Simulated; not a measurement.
In DFT-r²SCAN+D4 with PAW potentials, Si2MoN4 in the hexagonal phase (P6_3/mmc; Mo on 2c, N on 4f, Si on 4f, N on 4e) relaxes to a = 2.887 Å, c = 20.828 Å. Mo has 6 nearest neighbours from 2.08 Å (trigonal prismatic); Si has 4 nearest neighbours from 1.73 Å (tetrahedral); N on 4e has 3 nearest neighbours from 1.74 Å (trigonal pyramidal). Against the elements it lies at -1.13 eV/atom, with no fitted shifts.

The Kohn–Sham gap is 1.84 eV (indirect). The valence maximum lies at Γ and the conduction minimum on the H–K line, 6 % of the way from H (4 equivalent valleys). HSE06 on the same cell gives 2.32 eV. Gap from r²SCAN+D4 with spin–orbit coupling: 1.84 eV. The hole mass is 1.1, 1.1, 1.4 mₑ (principal values). The magnetic state found is non-magnetic (starting moments vanished).

Bader charges are Mo +1.78, N -2.38 to -1.70, Si +3.18 e.

The start of the workflow was typed in or built on a structure type; neither database checked (COD, Materials Project) lists it. Its standing as an ambient phase is unchecked. The cell was relaxed with r²SCAN+D4 under the symmetry of its start; whether a distortion lowers the energy is not shown. The workflow began spin-polarised and lost its moments. The references are the lowest solids computed at this level, not always the standard phases (solids in place of the gases). Spin–orbit coupling is left out wherever it is not named.

Potentials: the earlier of the program's two PAW sets. The files were generated under PBE; for other functionals the program regenerates the frozen cores, and for LDA and PBEsol the local potential too.
